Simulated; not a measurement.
Q: YSi2Ru2 in space group I4/mmm (No. 139; Y on 2a, Si on 4e, Ru on 4d) is relaxed with PBE (plane waves, PAW). What lattice parameters of the conventional cell result?

A: a = 4.179 Å, c = 9.591 Å.

Q: Give the free coordinates with the occupied sites.

A: In one choice of origin and axes:

```json
[
 {"atom": "Y", "site": "2a", "symmetry": "4/mmm", "x": "0.0000", "y": "0.0000", "z": "0.0000"},
 {"atom": "Si", "site": "4e", "symmetry": "4mm", "x": "0.0000", "y": "0.0000", "z": "0.3682"},
 {"atom": "Ru", "site": "4d", "symmetry": "-4m2", "x": "0.0000", "y": "0.5000", "z": "0.2500"}
]
```

Q: Is it a metal or does it have a gap at this level?

A: No gap at this level.

The first step of the workflow began from a Materials Project structure, measured or hypothetical; the Crystallography Open Database files this formula in space group No. 139, but the cells were not matched. Its standing as an ambient phase is unchecked. The cell was relaxed with PBE under the symmetry of its start; its stability against distortions is not shown here. No spin polarisation was allowed. Spin–orbit coupling is left out wherever it is not named.

Potentials: the later of the program's two PAW sets.
